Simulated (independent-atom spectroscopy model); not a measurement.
Electron backscattering and penetration of Ni₃Sb₂Te₂

Material: Ni₃Sb₂Te₂, density 8.058 g/cm³ (from a DFT-relaxed cell). Simulated by single-scattering Monte Carlo in a thick homogeneous target (6000 tracks per energy, so values carry statistical noise): Dirac partial-wave elastic cross sections of free atoms and continuous slowing down by the Joy-Luo formula, without straggling or secondary electrons. Tracks are followed down to 3 % of the beam energy or 100 eV, whichever is larger.

Input settings:

```yaml
task: "sem"
elements: ["Ni", "Sb", "Te"]
counts: [3, 2, 2]
density: 8.058   # g/cm^3
beam_energy: [3, 5, 15]   # keV
tilt: 0   # deg
```

Beam tilt 0° from the normal.

```
beam (keV)  backscatter coefficient  mean exit energy / beam energy  depth holding 99 % of tracks (nm)  median deposition depth (nm)  radius holding 90 % of exits (nm)
         3                     0.37                            0.72                                 65                            19                                 30
         5                     0.38                            0.72                                130                            40                                 68
        15                     0.38                            0.73                                730                           220                                390
```

Run: 0.78 s of CPU time on 1 thread of Intel(R) Xeon(R) Processor @ 2.60GHz (shared host), peak memory 0.87 GiB.
